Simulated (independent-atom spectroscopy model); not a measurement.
**X-ray fluorescence of YB₂Rh₂C**

Material: YB₂Rh₂C, density 7.272 g/cm³ (from a DFT-relaxed cell). Calculated with the Sherman equation for a thick sample under monochromatic light: primary fluorescence only, ideal detector. Only a fixed set of main lines is modelled (Kα, Kβ; from Sc Lℓ, Lη, Lα, Lβ1-4,6,15, Lγ1-3; from Gd Mα and Mβ, which are rough), and Siegbahn partners within 80 eV are merged at their weighted mean. Lines under 1 keV or 0.3 % are left out.

Conditions: 17.479 keV photons, incidence 45°, take-off 45° from the surface.

| energy (keV) | assignment | relative intensity | depth (μm) |
| --- | --- | --- | --- |
| 14.933 | Y Kα1,2 | 100.0 | 14 |
| 16.734 | Y Kβ1,3 | 18.1 | 16 |
| 17.013 | Y Kβ2 | 2.5 | 16 |

The depth is the 1/e sampling depth of each line in this geometry.

No peak is listed for B, Rh, C: its lines are not excited, lie outside the range or fall under the cut.
